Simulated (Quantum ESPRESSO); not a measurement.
```
MoS2
1.0
    3.15430     0.00000     0.00000
   -1.57715     2.73170     0.00000
    0.00000     0.00000    16.10000
S Mo
2 1
Direct
  0.66667   0.33333   0.90263
  0.66667   0.33333   0.09737
  0.00000   0.00000   0.00000
```

The layer was cut from Materials Project entry mp-1018809 and relaxed with PBE+D3(BJ) in a cell 16.1 Å high, with the Coulomb interaction truncated along z.

**Question.** What does norm-conserving PBE (Quantum ESPRESSO, 80 Ry, without SOC) give for the electronic structure near the Fermi level?

**Answer.** The PBE gap is direct, 1.78 eV at K. The valence-band maximum lies 5.91 eV below the vacuum level. Spin-orbit splittings are left out.
